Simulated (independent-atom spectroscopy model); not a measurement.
# X-ray reflectivity of ZnSe / W / GaAs

Model calculation of the specular X-ray reflectivity by Parratt recursion with Névot-Croce roughness and Henke factors; no beam divergence or background; θ is the grazing angle of incidence, not 2θ. Photon energy 8047.8 eV; layers from the top.

```
layer  density (g/cm³)  thickness (nm)  roughness of its top (nm)
 ZnSe             4.55              18                       0.52
    W            16.84            6.53                       0.34
 GaAs             5.32       substrate                       0.41
```

(θ (°), log₁₀ R): (0.090, -0.01), (0.130, -0.01), (0.170, -0.02), (0.210, -0.03), (0.250, -0.04), (0.290, -0.08), (0.330, -0.29), (0.370, -0.29), (0.410, -0.21), (0.450, -0.32), (0.490, -0.52), (0.530, -0.56), (0.570, -0.60), (0.610, -0.80), (0.650, -1.19), (0.690, -1.48), (0.730, -1.57), (0.770, -1.86), (0.810, -2.50), (0.850, -3.05), (0.890, -2.94), (0.930, -3.05), (0.970, -2.57), (1.010, -2.22), (1.050, -2.16), (1.090, -2.30), (1.130, -2.54), (1.170, -2.58), (1.210, -2.51), (1.250, -2.60), (1.290, -2.91), (1.330, -3.50), (1.370, -3.97), (1.410, -4.00), (1.450, -4.26), (1.490, -3.94), (1.530, -3.56), (1.570, -3.48), (1.610, -3.58), (1.650, -3.59)

The reflectivity stays below one half from 0.45° on. Away from its ends the grid shows 5 minima deeper than 0.02 in log₁₀ R, and log₁₀ R is -3.6 at 1.65°.
